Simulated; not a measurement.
Here is the system:

MoN:
```yaml
crystal:
  lattice:
    - [0.00000, 2.14600, 2.14600]
    - [2.14600, 0.00000, 2.14600]
    - [2.14600, 2.14600, 0.00000]
  atoms:
    - { symbol: N, position: [0.00000, 0.00000, 0.00000] }
    - { symbol: Mo, position: [0.50000, 0.50000, 0.50000] }
```

This is the PBEsol-relaxed structure.

Task: All from plane-wave PAW PBEsol, unless another level is named. Predict the electronic character.

Result: metallic (no gap).

Task: Predict the formation energy from the elements (no fitted shifts).

Result: -0.20 eV/atom.

Task: What about the gap with spin–orbit coupling?

Result: none (metallic).

Space group Fm-3m (rock salt). The start of the workflow was typed in or built on a structure type; the Crystallography Open Database copy checked does not list it. COD files the formula under space group No. 186, so this cell is another polymorph or a model. Its standing as an ambient phase is unchecked. The PBEsol relaxation kept the symmetry of its start. At this level the phase is mechanically unstable. The workflow began spin-polarised and lost its moments. The references are the lowest solids computed at this level, not always the standard phases (solids in place of the gases). Spin–orbit coupling is left out wherever it is not named.

Potentials: the later of the program's two PAW sets.
